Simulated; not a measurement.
The cell whose phonons are given is a generated cell of Nb: the first start was made by placing the elements on the sites of a structure type, and the end was not matched to a known phase here, so it may be hypothetical. Known forms of Nb include space group No. 229.

Phonons of a relaxed structure of Nb by density-functional perturbation theory (low response-accuracy setting, no LO–TO term) at Γ and zone-boundary points with q components 0 or ½ of the primitive reciprocal vectors. These are PBEsol (plane waves to 420 eV, PAW, scalar-relativistic) values and carry that method's errors. Γ-centred k-mesh 12×12×10, Fermi–Dirac smearing 0.05 eV. The values are rounded to 5 cm⁻¹; in metals and narrow-gap cells they move by 10 % and more with mesh and smearing.

```xyz
4
Lattice="4.4731 0.0000 0.0000 -2.2366 3.8738 0.0000 0.0000 0.0000 4.8129" Properties=species:S:1:pos:R:3 pbc="T T T"
Nb     0.0000     0.0000     1.2032
Nb     0.0000     0.0000     3.6097
Nb     0.0000     2.5825     1.2032
Nb     2.2366     1.2913     3.6097
```

Space group P6₃/mmc (No. 194).

**Question.** Is this structure dynamically stable at those wavevectors?

**Answer.** It is dynamically unstable: imaginary modes at Γ (95i cm⁻¹), M (½, 0, 0) (100i cm⁻¹), A (0, 0, ½) (65i cm⁻¹), L (½, 0, ½) (85i cm⁻¹).

**Question.** Give the phonon wavenumbers.

**Answer.** 
```json
[
 {"q": "Γ", "wavenumbers (cm⁻¹; i marks imaginary)": "95i (×2), 55i, 0 (×3), 60, 90 (×2), 105 (×2), 360"},
 {"q": "M (½, 0, 0)", "wavenumbers (cm⁻¹; i marks imaginary)": "100i, 95i, 60i, 50i (×2), 70, 125, 140, 160 (×2), 180, 350"},
 {"q": "A (0, 0, ½)", "wavenumbers (cm⁻¹; i marks imaginary)": "65i (×4), 10 (×2), 65 (×4), 250 (×2)"},
 {"q": "L (½, 0, ½)", "wavenumbers (cm⁻¹; i marks imaginary)": "85i (×2), 70i (×2), 105 (×2), 145 (×2), 155 (×2), 245 (×2)"}
]
```

**Question.** The atoms are displaced along the most unstable mode at M (½, 0, 0) (largest move 0.15 Å) and cell and atoms are relaxed. What results?

**Answer.** The pattern moves Nb by 1.00 (largest amplitude of each element, relative to the largest of all) and lowers the symmetry to Pnma (No. 62) in a cell of 8 atoms. On relaxation it does not go back: it reaches Im-3m (No. 229), bcc (W type), 1.41 eV/atom below the parent; volume -16.0 %.

Space group Im-3m (No. 229); a = 3.271 Å, b = 3.271 Å, c = 3.271 Å, α = 90.00°, β = 90.00°, γ = 90.00°

```csv
atom,site,symmetry,x,y,z
Nb,2a,m-3m,0.0000,0.0000,0.0000
```
(The calculation used a cell of 1 atom; values per cell refer to that cell.)

**Question.** The atoms are displaced along the most unstable mode at Γ (one member of a degenerate set) (largest move 0.15 Å) and cell and atoms are relaxed. What results?

**Answer.** The pattern moves Nb by 1.00 (largest amplitude of each element, relative to the largest of all) and lowers the symmetry to Cmcm (No. 63) in a cell of 4 atoms. On relaxation it does not go back: it reaches Cmmm (No. 65), 0.77 eV/atom below the parent; volume -10.4 %. This end lies well above bcc in energy. Its single atom sits on a site fixed by symmetry, so vanishing forces don't show that it is a minimum, and its phonons were not tested.

```cif
data_Nb2
_chemical_formula_sum 'Nb2'
_space_group_name_H-M_alt 'Cmmm'
_space_group_IT_number 65
_space_group_name_Hall '-C 2 2'
_cell_length_a 2.92029
_cell_length_b 4.74586
_cell_length_c 2.69703
_cell_angle_alpha 90.000
_cell_angle_beta 90.000
_cell_angle_gamma 90.000
loop_
_atom_site_label
_atom_site_type_symbol
_atom_site_symmetry_multiplicity
_atom_site_Wyckoff_symbol
_atom_site_fract_x
_atom_site_fract_y
_atom_site_fract_z
_atom_site_occupancy
Nb1 Nb 2 b 0.00000 0.50000 0.00000 1
```
(The calculation used a cell of 1 atom; values per cell refer to that cell.)

All runs were done without spin polarisation.
